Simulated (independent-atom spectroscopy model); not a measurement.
Simulated for a thin foil from relativistic binary-encounter-Bethe cross sections with tabulated yields, Coster-Kronig feeding and branching; no absorption or detector response. Only a fixed set of main lines is modelled (Kα, Kβ; from Sc Lℓ, Lη, Lα, Lβ1-4,6,15, Lγ1-3; from Gd Mα and Mβ, which are rough), and Siegbahn partners within 80 eV are merged at their weighted mean. Lines under 0.5 % are left out. Conditions: 300 keV beam, spectrum up to 40 keV.

Q: Which composition gives this spectrum?

| energy (keV) | relative intensity |
| --- | --- |
| 0.446 | 4.8 |
| 0.454 | 1.6 |
| 0.511 | 19.0 |
| 0.518 | 6.6 |
| 0.525 | 100.0 |
| 0.590 | 1.7 |
| 4.121 | 1.8 |
| 4.529 | 0.58 |
| 4.649 | 47.5 |
| 4.950 | 52.8 |
| 5.042 | 21.1 |
| 5.062 | 3.2 |
| 5.143 | 5.0 |
| 5.384 | 7.8 |
| 5.427 | 7.0 |
| 5.792 | 3.5 |
| 6.069 | 1.9 |
| 33.034 | 3.8 |
| 33.442 | 6.9 |
| 37.720 | 0.70 |
| 37.801 | 1.4 |

In this model the signal per atom, relative to the largest, is 1.00 for the peak at 4.950, 0.474 for the peak at 0.525, 0.901 for the peak at 4.649.

A. La₂V₂O₅
B. LaV₃O₉
C. La₂V₃O₂
D. LaVO₄

A: D. Assignments: 0.446 V Lℓ, 0.454 V Lη, 0.511 V Lα1,2, 0.518 V Lβ1, 0.525 O Kα1,2, 0.590 V Lβ3,4, 4.121 La Lℓ, 4.529 La Lη, 4.649 La Lα1,2, 4.950 V Kα1,2, 5.042 La Lβ1, 5.062 La Lβ4, 5.143 La Lβ3, 5.384 La Lβ2,15, 5.427 V Kβ1,3, 5.792 La Lγ1, 6.069 La Lγ2,3, 33.034 La Kα2, 33.442 La Kα1, 37.720 La Kβ3, 37.801 La Kβ1. Intensity over signal per atom gives V 52.8/1.00 ≈ 53, O 100.0/0.474 ≈ 210, La 47.5/0.901 ≈ 53, in the ratio 1 : 4 : 1.
